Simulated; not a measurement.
Energy against volume for LaSe (rock salt)

LaSe (rock salt), conventional cell a = b = c = 6.1065 Å, α = β = γ = 90.00°. The calculation uses the primitive cell of 2 atoms, to which meshes and values per cell refer.

The volume is varied about the relaxed value V₀ at fixed cell shape. Symmetry pins the atoms to their sites.

The numbers are results of PBE (plane waves to 420 eV, PAW, scalar-relativistic), not measurements. k mesh 13×13×13 (Γ-centred), Fermi-Dirac smearing 0.05 eV. E stands for the smeared free energy. Compression counts positive. LaSe is run without spin polarisation. LaSe was relaxed with its symmetry unable to fall. ΔE is measured from the relaxed starting cell.

```csv
V (Å³/atom),ΔE (meV/atom),P (GPa)
23.910,215,17.7
25.048,111,11.7
26.187,45,6.9
27.325,11,3.1
28.464,0,0.0
29.602,9,-2.5
30.741,34,-4.4
31.879,71,-6.0
33.018,118,-7.2
```

Read from the data:

| Property | Result |
|---|---|
| Pressure at the smallest volume | 17.7 GPa |
| Energy cost of the largest compression | 215 meV/atom |
| Energy cost of the largest expansion | 118 meV/atom |
| Bulk modulus B₀ (third-order Birch-Murnaghan fit) | 68.4 GPa |
| Pressure derivative B₀′ (fit) | 4.6 |
| Equilibrium volume of the fit | 28.47 Å³/atom |
| Pressure for 5 % compression (fit) | 3.9 GPa |

(A scan under strain: stresses follow from slopes of the energy per volume, elastic moduli from its curvatures.)
